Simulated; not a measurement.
## Notes on a calculation: CmSb₃, relaxed from a AuCu3-type start to space group P4/mmm (read at 0.02 Å)

Method: PBE+U (U_eff = 4 eV on Cm 5f), scalar-relativistic; collinear spin; PAW, 420 eV, Γ-centred 6×6×3 mesh, 0.05 eV Gaussian smearing. The datasets are the program's generated set soft_2.

The cell came from substitution into a structure type; whether the compound takes it is for experiment to say.

The start:

```yaml
crystal:
  lattice:
    - [4.94048, 0.00000, 0.00000]
    - [0.00000, 4.94048, 0.00000]
    - [0.00000, 0.00000, 4.94048]
  atoms:
    - { symbol: Cm, position: [0.00000, 0.00000, 0.00000] }
    - { symbol: Sb, position: [0.00000, 0.50000, 0.50000] }
    - { symbol: Sb, position: [0.50000, 0.50000, 0.00000] }
    - { symbol: Sb, position: [0.50000, 0.00000, 0.50000] }
```

Moments typed, the run going on from the state of an earlier one (μB, in the order of the atoms): 7.0, 0.0, 0.0, 0.0.

The first steps of the search for zero pressure:

| run | level | k-mesh | kind | V (Å³/atom) | P (GPa) | gap on the mesh (eV) | largest moment (μB) |
| --- | --- | --- | --- | --- | --- | --- | --- |
| 1 | PBE+U | 4×4×4 | fixed cell | 30.15 | -4.1 | metal | 7.06 |

(1) At which volume does PBE+U reach zero pressure?

Answer:

(1) 27.81 Å³/atom, about 7.7 % under the start.

The steps that followed:

| run | level | k-mesh | kind | V (Å³/atom) | P (GPa) | E − E(final) (meV/atom) | gap on the mesh (eV) | largest moment (μB) |
| --- | --- | --- | --- | --- | --- | --- | --- | --- |
| 2 | PBE+U | 4×4×4 | fixed cell | 29.32 | -2.9 | – | metal | 7.03 |
| 3 | PBE+U | 4×4×4 | fixed cell | 27.86 | -0.3 | – | metal | 6.97 |
| 4 | PBE+U | 6×6×6 | fixed cell | 27.86 | -0.3 | 12.4 | metal | 6.96 |
| 5 | PBE+U | 6×6×6 | fixed cell | 27.74 | -0.1 | 12.2 | metal | 6.96 |
| 6 | PBE+U | 6×6×6 | fixed cell | 27.70 | 0.0 | 12.2 | metal | 6.96 |
| 7 | PBE+U | 6×6×3 | shape and atoms relaxed, volume fixed, new magnetic order | 27.70 | 0.3 | 0.1 | metal | 7.02 |
| 8 | PBE+U | 6×6×3 | shape and atoms relaxed, volume fixed, new magnetic order | 27.81 | 0.0 | 0.0 | metal | 7.02 |

Cell and atoms are those of this level's equilibrium.

The final structure (symmetry read at 0.01 Å). The structure is tetragonal, space group P4/mmm (No. 123). The conventional cell has a = 4.996 Å, b = 4.996 Å, c = 4.456 Å, α = 90.00°, β = 90.00°, γ = 90.00°. Cm (site symmetry 4/mmm) is surrounded by 12 Sb at 3.35 to 3.53 Å. Sb (site symmetry 4/mmm) has 8 Sb at 3.35 Å and 4 Cm at 3.53 Å as nearest neighbours. Sb (site symmetry mmm) is surrounded by 4 Cm at 3.35 Å and 8 Sb at 3.35 to 3.53 Å. (Shells end 15 % past the nearest neighbour.)

| atom | site | symmetry | x | y | z |
| --- | --- | --- | --- | --- | --- |
| Cm | 1a | 4/mmm | 0.0000 | 0.0000 | 0.0000 |
| Sb | 1c | 4/mmm | 0.5000 | 0.5000 | 0.0000 |
| Sb | 2e | mmm. | 0.0000 | 0.5000 | 0.5000 |

Of 6 converged starts of the open shells, 6 reached the lowest state found. Among 6 magnetic starts the lowest energy, to 0.5 meV/atom, came from: antiferromagnetic, doubled cell, propagation vector (0, 1/2, 1/2). The next state (antiferromagnetic, doubled cell, propagation vector (1/2, 1/2, 1/2)) lies 3.3 meV/atom higher. At the final geometry the gap, band path included, is zero (metallic) and the site spin moments are Cm 7.02, -7.02 μB. The equation of state gives B0 = 60 GPa and B0′ = 4.4. The runs in the table took roughly 15 core-minutes.

Spin–orbit coupling, which matters for such heavy elements, is left out. The run wasn't fully tested for a lower electronic state. Site moments are of spin, integrated over atomic spheres.
